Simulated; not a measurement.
**Question.** RbCl (CsCl type, space group No. 221) is relaxed with r²SCAN in a plane-wave PAW code. What lattice parameters of the conventional cell result?

**Answer.** a = 3.933 Å.

**Question.** Is it a metal or does it have a gap at this level?

**Answer.** A gap of 5.76 eV, indirect.

Space group Pm-3m (CsCl type). The first step of the workflow began from a Materials Project structure, measured or hypothetical; the Crystallography Open Database files this formula in space group No. 221, but the cells were not matched. It is not the phase usual at ambient conditions (space group No. 225). Symmetry was held in the r²SCAN relaxation; phonons on a q-mesh show no instability. Spin–orbit coupling is left out wherever it is not named.

Potentials: the later of the program's two PAW sets.
